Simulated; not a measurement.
**Computed properties of V3Ge**

V3Ge:
```yaml
crystal:
  lattice:
    - [4.70492, 0.00000, 0.00000]
    - [0.00000, 4.70492, 0.00000]
    - [0.00000, 0.00000, 4.70492]
  atoms:
    - { symbol: V, position: [0.50000, 0.25000, 0.00000] }
    - { symbol: V, position: [0.50000, 0.75000, 0.00000] }
    - { symbol: V, position: [0.25000, 0.00000, 0.50000] }
    - { symbol: V, position: [0.75000, 0.00000, 0.50000] }
    - { symbol: V, position: [0.00000, 0.50000, 0.25000] }
    - { symbol: V, position: [0.00000, 0.50000, 0.75000] }
    - { symbol: Ge, position: [0.50000, 0.50000, 0.50000] }
    - { symbol: Ge, position: [0.00000, 0.00000, 0.00000] }
```

Space group Pm-3n (No. 223), A15 (Cr3Si type); conventional cell a = 4.705 Å, b = 4.705 Å, c = 4.705 Å, α = 90.00°, β = 90.00°, γ = 90.00°.

Method: PBEsol in a plane-wave PAW code. The cell and atoms are relaxed at this level. Other levels are named where they apply.

Cell and energy:

Volume per atom: 13.02 Å³
Density: 7.19 g/cm³
Formation energy from the elements (no fitted shifts): -0.38 eV/atom

Electronic structure:

Electronic character: metallic (no gap)
Density of states at the Fermi level: 2.0 states/eV per atom (mean over ±0.08 eV)
Gap with spin–orbit coupling: none (metallic)

Magnetism:

- Magnetic order: non-magnetic (starting moments vanished)

Mechanics:

Bulk modulus (Birch–Murnaghan fit): 200 GPa
Pressure derivative B′: 4.1
Elastic constants (relaxed ions, GPa): C11 = 307, C12 = 147, C44 = 66.1
Mechanical stability: stable (all eigenvalues of C positive)
Hill bulk and shear moduli: 200 and 71.4 GPa
Young's modulus: 191 GPa
Poisson's ratio: 0.34
Debye temperature from the elastic constants: 448 K

Phonons:

Highest zone-centre frequency: 34.8 meV
Zone-centre stability: no imaginary mode at Γ

The workflow started from a Materials Project entry (that database holds measured and hypothetical structures alike); the Crystallography Open Database files this formula in space group No. 223, but the cells were not matched. Whether it is the stable phase at ambient conditions was not checked. The cell was relaxed with PBEsol under the symmetry of its start. The workflow began spin-polarised and lost its moments. As this level gives no gap, shear constants depend on the k-mesh and smearing (Fermi–Dirac, 0.1 eV here). As this level gives no gap, phonon frequencies hold no LO–TO term and depend on the k-mesh and smearing (Fermi–Dirac, 0.1 eV here). The references are the lowest solids computed at this level, not always the standard phases. Scalar-relativistic: spin–orbit coupling is off unless named, which matters more the heavier the elements.

Potentials: the later of the program's two PAW sets.
